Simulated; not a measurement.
ScGeCN:
```xyz
4
Lattice="3.3790 0.0000 0.0000 -1.6895 2.9263 0.0000 0.0000 0.0000 5.2888" Properties=species:S:1:pos:R:3 pbc="T T T"
Sc     0.0000     1.9509     2.7829
Ge     1.6895     0.9754     5.2847
C      0.0000     1.9509     0.4901
N      1.6895     0.9754     3.3419
```

Tensor components refer to the Cartesian frame of this cell.

Give the proper piezoelectric stress tensor with relaxed ions from plane-wave PAW PBEsol.

In C/m², rows x, y, z, Voigt columns; mesh uncertainty up to 0.005.
```
 0.00   0.00   0.00   0.00   0.46  -0.33
-0.33   0.33   0.00   0.46   0.00   0.00
 0.66   0.66  -1.34   0.00   0.00   0.00
```

The elastic tensor of the same run (GPa):

|  | 1 | 2 | 3 | 4 | 5 | 6 |
|---|---|---|---|---|---|---|
| 1 | 285 | 108 | 103 | 0.6 | 0.0 | 0.0 |
| 2 | 108 | 285 | 103 | -0.6 | 0.0 | 0.0 |
| 3 | 103 | 103 | 188 | 0.0 | 0.0 | 0.0 |
| 4 | 0.6 | -0.6 | 0.0 | 44.3 | 0.0 | 0.0 |
| 5 | 0.0 | 0.0 | 0.0 | 0.0 | 44.3 | 0.6 |
| 6 | 0.0 | 0.0 | 0.0 | 0.0 | 0.6 | 88.6 |

Convert to strain constants d = e·S.

In pC/N:
```
  0.0    0.0    0.0    0.0   10.3   -3.8
 -1.9    1.9    0.0   10.3    0.0    0.0
  5.0    5.0  -12.6    0.0    0.0    0.0
```

Space group P3m1. The start of the workflow was typed in or built on a structure type; neither database checked (COD, Materials Project) lists it. Whether it is the stable phase at ambient conditions was not checked. Symmetry was held in the PBEsol relaxation; whether a distortion lowers the energy is not shown. The run is not spin-polarised. Signs of piezoelectric constants follow the polarity of the cell as given.

Potentials: the earlier of the program's two PAW sets. The files were generated under PBE; for other functionals the program regenerates the frozen cores, and for LDA and PBEsol the local potential too.
